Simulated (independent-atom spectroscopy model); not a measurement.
Ion backscattering of HoCdCu₄

Material: HoCdCu₄, density 9.337 g/cm³ (from a cell in the Crystallography Open Database). Calculated for a thin film: kinematic factor at the mean atomic weight, Rutherford cross section in the laboratory frame with L'Ecuyer screening, area = atoms × cross section. Energy loss, isotope splitting and nuclear resonances are left out, resolution is ideal, and atoms about as light as the ion give no peak.

Conditions: 2.3 MeV ⁴He ions, scattering angle 165°.

| energy (keV) | assignment | relative intensity | kinematic factor | cross section (b/sr) |
| --- | --- | --- | --- | --- |
| 1795 | Cu | 75.0 | 0.7804 | 0.843 |
| 1999 | Cd | 51.5 | 0.8693 | 2.31 |
| 2091 | Ho | 100.0 | 0.9090 | 4.49 |

Problem. How do the shares of the listed intensity compare with the atomic fractions?

Solution. Ho: 44.1 % of the intensity, 16.7 % of the atoms; Cu: 33.1 % of the intensity, 66.7 % of the atoms; Cd: 22.7 % of the intensity, 16.7 % of the atoms. The Rutherford cross section grows roughly as Z².
